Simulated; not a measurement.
In plane-wave PAW r²SCAN+D4, PI₂ in the triclinic phase (P-1; P on 2i, I on 2i, I on 2i) relaxes to a = 4.527 Å, b = 7.170 Å, c = 7.410 Å, α = 80.7°, β = 74.1°, γ = 81.4°. Against the elements it lies at -0.069 eV/atom, with no fitted shifts.

It is gapped at this level: 1.88 eV (direct). The electron mass is 0.57, 1.2, 2.2 mₑ (principal values).

The workflow started from an entry of the Crystallography Open Database (COD, 120 K). Whether it is the stable phase at ambient conditions was not checked. The r²SCAN+D4 relaxation kept the symmetry of its start; whether a distortion lowers the energy is not shown. The references are the lowest solids computed at this level, not always the standard phases. Scalar-relativistic: spin–orbit coupling is off unless named, which matters more the heavier the elements.

Potentials: the later of the program's two PAW sets.
